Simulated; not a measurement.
Ba2Tl2O5 — quadrupolar parameters

The cell is a refined structure from the COD, ions relaxed with PBE at fixed cell.

Space group Pnma (No. 62); a = 6.0500, b = 17.2580, c = 6.2640 Å.

| site | Wyckoff | site symmetry | x | y | z |
| --- | --- | --- | --- | --- | --- |
| Ba | 8d | 1 | 0.0089 | 0.1116 | 0.5149 |
| Tl9 | 4a | -1 | 0.5000 | 0.0000 | 0.5000 |
| Tl13 | 4c | .m. | 0.5265 | 0.2500 | 0.4504 |
| O17 | 8d | 1 | 0.2499 | 0.9841 | 0.7254 |
| O25 | 8d | 1 | 0.4562 | 0.1384 | 0.5736 |
| O33 | 4c | .m. | 0.8925 | 0.2500 | 0.3836 |

One atom of each set is listed.

The numbers come from a DFT calculation (r2SCAN, plane waves and PAW, scalar-relativistic, 500 eV cutoff, Γ-centred 6×2×6 k-points, Fermi–Dirac smearing 0.05 eV).

Conventions: |V_zz| ≥ |V_yy| ≥ |V_xx|, η = (V_xx − V_yy)/V_zz, C_Q = eQV_zz/h.

Ba-135: I = 3/2, Q = 153.0 mb; 17O: I = 5/2, Q = -25.58 mb. Nuclear quadrupole moments: year-2017 set (Pyykkö).

Question: Which values are expected at the nuclei?

Answer: 

```
site  atoms                                                first shell  V_zz (10²¹ V/m²)     η  C_Q (MHz)
  Ba      8                     8 O at 2.62–3.40 Å; also 1 O at 3.73 Å              8.48  0.48       31.4
 Tl9      4                                         6 O at 2.09–2.45 Å             -39.7  0.46          –
Tl13      4                                         4 O at 2.12–2.25 Å             -26.6  0.29          –
 O17      8  2 Tl at 2.09–2.31 Å, angle 165°; also 4 Ba at 2.73–3.15 Å             13.25  0.09      -8.19
 O25      8              2 Tl at 2.12–2.45 Å; also 2 Ba at 2.64–2.77 Å             13.21  0.16      -8.17
 O33      4                        2 Tl at 2.24–2.25 Å, 2 Ba at 2.62 Å              8.86  0.98      -5.48
```

At O17 V_zz points along the line of its two bonds (within 4°). At O25 V_zz points along the shorter of its two bonds, to Tl (within 7°).

Tl has no stable isotope with a ground-state quadrupole moment in the table, so no C_Q is given.

Spin–orbit coupling is left out, which by the program's warning shifts gradients at and beside Tl by some per cent, and by up to a factor of two. Where η is near 1 the sign of V_zz means little.

The run took 4.6 min of wall time (18 min of CPU time) and 6.5 GiB at its peak, on 4 threads of Arm Neoverse V1 (aarch64; 8 cores open to the job, memory cap 8.0 GiB, no GPU), a shared host with a load of 0.4 a core.
